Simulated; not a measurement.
CsSnBr3:
```cif
data_Br3CsSn
_chemical_formula_sum 'Cs1 Sn1 Br3'
_space_group_name_H-M_alt 'Pm-3m'
_space_group_IT_number 221
_space_group_name_Hall '-P 4 2 3'
_cell_length_a 5.88692
_cell_length_b 5.88692
_cell_length_c 5.88692
_cell_angle_alpha 90.000
_cell_angle_beta 90.000
_cell_angle_gamma 90.000
loop_
_atom_site_label
_atom_site_type_symbol
_atom_site_symmetry_multiplicity
_atom_site_Wyckoff_symbol
_atom_site_fract_x
_atom_site_fract_y
_atom_site_fract_z
_atom_site_occupancy
Cs1 Cs 1 a 0.00000 0.00000 0.00000 1
Sn1 Sn 1 b 0.50000 0.50000 0.50000 1
Br1 Br 3 c 0.00000 0.50000 0.50000 1
```

Relaxed with PBE.

Decompose the optical modes at the zone centre into irreducible representations, and say which are infrared and Raman allowed.

Point group m-3m: Γ_opt = 3T1u + T2u. Infrared: T1u. Raman: none.

Assign frequencies (DFPT, PBE (plane waves, PAW); without the LO–TO term).

T1u 17, T2u 33, T1u 43, T1u 57 cm⁻¹.

The PBE relaxation kept the symmetry of its start; of distortions, only those at the zone centre were tested. Scalar-relativistic: spin–orbit coupling is off unless named, which matters more the heavier the elements.

Potentials: the later of the program's two PAW sets.
